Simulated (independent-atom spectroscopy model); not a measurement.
Simulated survey. Each area is atoms × Dirac-Hartree-Slater cross section × dipole angular factor (unpolarised light) × TPP-2M mean free path, with flat transmission and tabulated elemental binding energies, so there are no chemical shifts. The TPP-2M gap parameter is set to 0, which shortens the paths if the solid is an insulator. At this photon energy non-dipole terms are ignored and TPP-2M is extrapolated. Listed are full shells bound by more than 14 eV, with kinetic energy above 150 eV and area above 1 % of the strongest (a doublet is listed only if both partners pass the cuts on binding and kinetic energy, and then whole if its stronger partner passes 1 %); Auger lines and the 2s levels of N, O and F are left out, and shallow levels are bands in real solids. Conditions: photon energy 9251.7 eV, 54.7° between source and analyser; density 7.493 g/cm³.

**Question.** Every element of the compound shows at least one peak. Which elements are present, and in what ratio?

| binding energy (eV) | relative intensity |
| --- | --- |
| 21.3 | 2.1 |
| 37.4 | 1.2 |
| 83.6 | 3.2 |
| 129.0 | 6.0 |
| 137.1 | 1.9 |
| 247.4 | 9.6 |
| 265.6 | 5.7 |
| 347.2 | 6.5 |
| 484.9 | 2.4 |
| 493.2 | 1.8 |
| 714.6 | 10.5 |
| 756.5 | 6.1 |
| 884.7 | 8.6 |
| 1083.4 | 16.5 |
| 1110.9 | 12.2 |
| 1419.8 | 40.0 |
| 1541.0 | 23.3 |
| 1723.0 | 23.6 |
| 3929.0 | 44.9 |
| 4156.0 | 25.4 |
| 4465.0 | 26.7 |
| 6716.0 | 100.0 |
| 7312.0 | 48.3 |
| 7737.0 | 26.9 |

In this model the signal per atom, relative to the largest, is 1.00 for the peak at 6716.0, 0.749 for the peak at 3929.0.

**Answer.** Sm₅Sn₃. Assignments: 21.3 Sm 5p, 37.4 Sm 5s, 83.6 Sn 4p, 129.0 Sm 4d, 137.1 Sn 4s, 247.4 Sm 4p3/2, 265.6 Sm 4p1/2, 347.2 Sm 4s, 484.9 Sn 3d5/2, 493.2 Sn 3d3/2, 714.6 Sn 3p3/2, 756.5 Sn 3p1/2, 884.7 Sn 3s, 1083.4 Sm 3d5/2, 1110.9 Sm 3d3/2, 1419.8 Sm 3p3/2, 1541.0 Sm 3p1/2, 1723.0 Sm 3s, 3929.0 Sn 2p3/2, 4156.0 Sn 2p1/2, 4465.0 Sn 2s, 6716.0 Sm 2p3/2, 7312.0 Sm 2p1/2, 7737.0 Sm 2s. Intensity over signal per atom gives Sm 100.0/1.00 ≈ 100, Sn 44.9/0.749 ≈ 60, in the ratio 5 : 3.
